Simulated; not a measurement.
Data:

hypothetical SiO2 (CdI2 type)

```yaml
crystal:
  lattice:
    - [2.67867, 0.00000, 0.00000]
    - [-1.33934, 2.31980, 0.00000]
    - [0.00000, 0.00000, 10.92229]
  atoms:
    - { symbol: Si, position: [0.00000, 0.00000, 0.00000] }
    - { symbol: Si, position: [0.00000, 0.00000, 0.50000] }
    - { symbol: O, position: [0.66667, 0.33333, 0.08352] }
    - { symbol: O, position: [0.66667, 0.33333, 0.58352] }
    - { symbol: O, position: [0.33333, 0.66667, 0.41648] }
    - { symbol: O, position: [0.33333, 0.66667, 0.91648] }
```

The atoms are displaced by Q × the pattern below (from a DFPT mode at A = (0.0, 0.0, 0.5), largest move 1; Q in Å), at fixed cell. (q is in reciprocal vectors of the primitive cell; the cell shown is doubled to hold the pattern.)

```json
[
 {"atom": "Si1", "x": "0.000", "y": "0.000", "z": "1.000"},
 {"atom": "Si2", "x": "0.000", "y": "0.000", "z": "-1.000"},
 {"atom": "O3", "x": "0.000", "y": "0.000", "z": "-0.878"},
 {"atom": "O4", "x": "0.000", "y": "0.000", "z": "0.878"},
 {"atom": "O5", "x": "0.000", "y": "0.000", "z": "0.878"},
 {"atom": "O6", "x": "0.000", "y": "0.000", "z": "-0.878"}
]
```

Calculation: PBEsol (plane waves to 420 eV, PAW, scalar-relativistic). k mesh 14×14×3 (Γ-centred), Fermi-Dirac smearing 0.05 eV. E stands for the smeared free energy. SiO2 was placed on the CdI2 prototype; in this space group it isn't among the measured cells at hand, so it is a hypothetical phase, unless it forms under other conditions; the measured cells at hand, some of them of high-temperature or high-pressure phases, have space group No. 92 or 136 or 152 or 180. SiO2 was relaxed with its symmetry unable to fall. The zero of ΔE is the undisplaced structure.

The scan covers Q from -0.100 to 0.100 Å in 13 points.

Task: Which space group does the distorted structure have?

Result: P-3m1 (No. 164), the same type in a doubled cell.

Task: What is the energy change at Q = 0.100 Å?

Result: 1706 meV/cell.

Task: What harmonic wavenumber does the curvature at Q = 0 give?

Result: 947 cm⁻¹.

(A displaced cell: forces are minus the slopes of the energy, force constants its curvatures, and phonons follow from these.)
